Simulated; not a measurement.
Relaxation of a generated trial cell of Ge in the beta-Sn structure type; 2 atoms in the cell, which starts as I4₁/amd, origin choice 1 (No. 141), tI4; a = b = 5.324 Å, c = 2.905 Å, α = β = γ = 90.00°. Computed with PBE (plane waves to 420 eV, PAW, scalar-relativistic). Γ-centred k-mesh 9×9×9 on the run's cell (coarser than for final values), Fermi–Dirac smearing 0.05 eV. This is the first round of the run.

The optimiser's lines from the output (shortened; P is positive under compression):

```
relax step   1: F+E_penalty+E_count = -8589.48429059 eV  Δ(F+E_penalty+E_count) = +0.000e0 eV  max|allowed force component| = 3.469e-18 eV/Å  Δτ_max = 0.0000 Å  P = -3.719 GPa  Ω = 41.160 Å³  (7 SCF iters, dr2 threshold 1.00e-7 eV, accepted)
relax step   2: F+E_penalty+E_count = -8589.50901882 eV  Δ(F+E_penalty+E_count) = -2.473e-2 eV  max|allowed force component| = 2.082e-17 eV/Å  Δτ_max = 0.0000 Å  P = +2.031 GPa  Ω = 37.556 Å³  (6 SCF iters, dr2 threshold 2.00e-7 eV, accepted)
relax step   3: F+E_penalty+E_count = -8589.51566682 eV  Δ(F+E_penalty+E_count) = -6.648e-3 eV  max|allowed force component| = 3.469e-18 eV/Å  Δτ_max = 0.0000 Å  P = -0.214 GPa  Ω = 38.764 Å³  (5 SCF iters, dr2 threshold 2.00e-7 eV, accepted)
relax step   4: F+E_penalty+E_count = -8589.51580216 eV  Δ(F+E_penalty+E_count) = -1.353e-4 eV  max|allowed force component| = 1.735e-18 eV/Å  Δτ_max = 0.0000 Å  P = -0.018 GPa  Ω = 38.656 Å³  (3 SCF iters, dr2 threshold 2.00e-7 eV, accepted)
relax step   5: F+E_penalty+E_count = -8589.51580920 eV  Δ(F+E_penalty+E_count) = -7.040e-6 eV  max|allowed force component| = 1.735e-17 eV/Å  Δτ_max = 0.0000 Å  P = +0.004 GPa  Ω = 38.646 Å³  (4 SCF iters, dr2 threshold 5.09e-9 eV, accepted)
relax step   6: F+E_penalty+E_count = -8589.51537890 eV  Δ(F+E_penalty+E_count) = +4.303e-4 eV  max|allowed force component| = 6.939e-18 eV/Å  Δτ_max = 0.0000 Å  P = +0.000 GPa  Ω = 38.646 Å³  stress off target by 6.33e-3 GPa  SCF on the basis re-selected at this cell (its energy is not comparable with the rows above)  (6 SCF iters)
```

From the first to the last row the energy changes by -0.02 eV/atom and the volume by -6.1 %. The last row is marked as not comparable with the walk above it, whose basis was carried along; it does compare with step 1, since both stand on a basis selected at the nominal cutoff for their own cell.

Later rounds, restarted from the end of this one on a renewed k-mesh, logged 4 more steps and released under 0.01 eV/atom more. The final structure after all rounds: I4₁/amd, origin choice 1 (No. 141), tI4, AFLOW prototype A_tI4_141_a (A5, as in Sn); a = b = 5.1894 Å, c = 2.8676 Å, α = β = γ = 90.00°. Between re-selections the logged energies stand on a plane-wave basis carried along with the cell. No spin polarisation in the result.

The run could not lose the symmetry of its start.

All atoms sit on sites fixed by symmetry, so only the cell could relax.

The relaxed structure has the type that Ge is known to take under pressure; here it was relaxed at zero pressure, from a generated start.
